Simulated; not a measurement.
All numbers are computed, without spin polarisation but where a row says otherwise.

```
CELL_PARAMETERS angstrom
3.84449 -3.77588 -0.04761
3.84449 3.77588 -0.04761
-0.06910 0.00000 5.38834
ATOMIC_POSITIONS crystal
Ca 0.49782 0.49782 0.51793
Tl 0.06713 0.06713 0.94874
Cl 0.99512 0.47710 0.53863
Cl 0.47712 0.47712 0.02062
Cl 0.47710 0.99512 0.53863
```

The base run's other keys:
```yaml
kpoints:
  mp_grid: { grid: [2, 2, 2] }
hamiltonian:
  xc: hse06
scf:
  occupations: { method: fixed }
  n_extra_bands: 5
```

It takes 12 iterations with 3023 plane waves at 420 eV and 6 k points, and leaves a mean stress of +0.74 GPa. The gap over this mesh is 5.597 eV. It ran on 4 threads of Intel(R) Xeon(R) Processor @ 2.50GHz (Skylake/Cascade Lake), on a shared host.

Outcomes, with energy and stress as changes against the base:
```tsv
setting	outcome	ΔF (meV/atom)	Δ mean stress (GPa)	gap on the mesh (eV)	iterations	wall time
PBE hybrid, exx coeff 0.1, omega 0.3 1/Å	converged	–	+0.2	4.845	10	32 s
PBE hybrid, exx coeff -0.2, omega 0.5 1/Å	refused	–	–	–	–	0.07 s
scf.occupations: gaussian 0.001	converged	0.0	0.0	5.597	12	32 s
```
A dash marks a value that wasn't obtained or can't be compared. Stress is positive in compression. The base took 41 s. The base's mesh is coarse for a hybrid, so its own values aren't converged.

- PBE hybrid, exx coeff 0.1, omega 0.3 1/Å. That is 10 % exact exchange, screened with ω = 0.3 1/Å, against HSE06's 25 % screened at 0.208 1/Å. The mean stress moves by +0.2 GPa and the gap on the mesh by -0.752 eV (to 4.845). Totals of different functionals aren't comparable.
- PBE hybrid, exx coeff -0.2, omega 0.5 1/Å. It is rejected at once. Error: invalid value for `hamiltonian.xc.exx.coeff`: must be finite and in (0, 1]; got -0.2

Within 1 meV an atom, 0.1 GPa and 0.005 eV of the base stay: scf.occupations: gaussian 0.001.

Spin-orbit coupling is left out, which matters wherever the heavy atoms make up the band edges.

The program warns that its thresholds are loose for a hybrid's stress.

The meshes of the hybrids are coarse, so their gaps aren't converged to the digits shown.
